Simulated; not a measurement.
# RaAlGe (space group P-6m2, from a cell of BaAlGe)

Method: PBEsol, scalar-relativistic; no spin polarisation; PAW, 600 eV, Γ-centred 8×8×6 mesh, 0.05 eV Gaussian smearing; PAW files: the program's generated set soft_2.

```cif
data_structure
_symmetry_space_group_name_H-M 'P-6m2'
_symmetry_Int_Tables_number 187
_cell_length_a 4.3630
_cell_length_b 4.3630
_cell_length_c 5.3296
_cell_angle_alpha 90.000
_cell_angle_beta 90.000
_cell_angle_gamma 120.000
_cell_volume 87.86
loop_
_atom_site_label
_atom_site_type_symbol
_atom_site_symmetry_multiplicity
_atom_site_Wyckoff_symbol
_atom_site_fract_x
_atom_site_fract_y
_atom_site_fract_z
_atom_site_occupancy
Al1 Al 1 f 0.66667 0.33333 0.50000 1
Ra1 Ra 1 a 0.00000 0.00000 0.00000 1
Ge1 Ge 1 d 0.33333 0.66667 0.50000 1
```

The structure was built from a prototype; whether the compound forms in it isn't claimed.

The cell above was scaled in volume, and shape and atoms were relaxed at each volume within its symmetry. Energies are counted from the cell above.

The cell is relaxed to zero pressure at this level.

```csv
V (Å³/atom),ΔE (meV/atom),P from the stress (GPa)
28.115,6.65,1.93
28.700,1.48,0.89
29.286,0.00,-0.06
29.872,1.85,-0.94
30.458,6.65,-1.66
```

**Question.** Do the energies and the pressures agree? Compare −ΔE/ΔV between neighbouring points (1 meV/Å³ = 0.1602 GPa) with the mean of their pressures.

**Answer.** 
```csv
interval (Å³/atom),−ΔE/ΔV (GPa),mean P (GPa)
28.11 to 28.70,1.4,1.4
28.70 to 29.29,0.4,0.4
29.29 to 29.87,-0.5,-0.5
29.87 to 30.46,-1.3,-1.3
```
They differ by 0.01 GPa at most.

**Question.** What do the two routes give for V0, B0 and B0′?

**Answer.** A third-order Birch–Murnaghan fit of the energies: V0 = 29.24 Å³/atom, B0 = 46 GPa, B0′ = 4.7. A polynomial of P in ln V, with B = −dP/d ln V at P = 0: V0 = 29.24 Å³/atom, B0 = 46 GPa, B0′ = 4.4.

B0·V0 = 45.6 GPa × 29.24 Å³ = 8.31 eV/atom sets the scale: near the minimum ΔE ≈ ½ B0 V0 x², with x = V/V0 − 1, and a pressure of 0.5 GPa squeezes the volume by about 1 %. At the ends of the curve: x = −3.9 % predicts 6.2 meV/atom and the run gives 6.7; x = +4.2 % predicts 7.2 meV/atom and the run gives 6.6. The lopsidedness is anharmonic: atoms resist being pushed together more than being pulled apart.

Scalar-relativistic only: spin–orbit splittings of the heavy atoms' levels are missing. The cell is a metal with an odd number of electrons, and spin polarisation wasn't tried.

Wall times with 3 atoms in the input, where recorded: PBEsol fixed-volume relaxation (4 runs), 12 to 22 s each; PBEsol single point, 24 s. They ran on 4 threads (processor not recorded). This isn't a like-for-like benchmark. The program was a development build.
